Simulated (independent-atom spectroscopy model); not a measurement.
**Photoelectron survey of Yb₂MgS₄**

Material: Yb₂MgS₄, density 5.036 g/cm³ (from a cell in the Crystallography Open Database). Simulated survey. Each area is atoms × Dirac-Hartree-Slater cross section × dipole angular factor (unpolarised light) × TPP-2M mean free path, with flat transmission and tabulated elemental binding energies, so there are no chemical shifts. The TPP-2M gap parameter is set to 0, which shortens the paths if the solid is an insulator. Listed are full shells bound by more than 14 eV, with kinetic energy above 150 eV and area above 1 % of the strongest (a doublet is listed only if both partners pass the cuts on binding and kinetic energy, and then whole if its stronger partner passes 1 %); Auger lines and the 2s levels of N, O and F are left out, and shallow levels are bands in real solids.

Input settings:

```yaml
task: "xps"
elements: ["Yb", "Mg", "S"]
counts: [2, 1, 4]
density: 5.036   # g/cm^3
photon_energy: 1486.7   # eV
source_analyser_angle: 54.7   # deg
valence_electrons: 42
tpp_gap_parameter: 0.0   # eV
```

Conditions: photon energy 1486.7 eV, 54.7° between source and analyser.

```
binding energy (eV)  assignment  relative intensity
               24.1    Yb 5p3/2                 8.0
               30.3    Yb 5p1/2                 3.8
               49.3       Mg 2p                 2.2
               52.0       Yb 5s                 4.1
               88.6       Mg 2s                 3.8
              162.5     S 2p3/2                27.5
              163.6     S 2p1/2                14.0
              182.4    Yb 4d5/2               100.0
              191.2    Yb 4d3/2                69.1
              230.9        S 2s                34.6
              339.7    Yb 4p3/2                52.2
              388.7    Yb 4p1/2                21.8
              480.5       Yb 4s                17.5
             1303.0       Mg 1s                18.5
```

Question: How do the shares of the listed intensity compare with the atomic fractions?

Answer: Yb: 73.3 % of the intensity, 28.6 % of the atoms; S: 20.2 % of the intensity, 57.1 % of the atoms; Mg: 6.5 % of the intensity, 14.3 % of the atoms. Subshell cross sections and mean free paths differ from peak to peak.
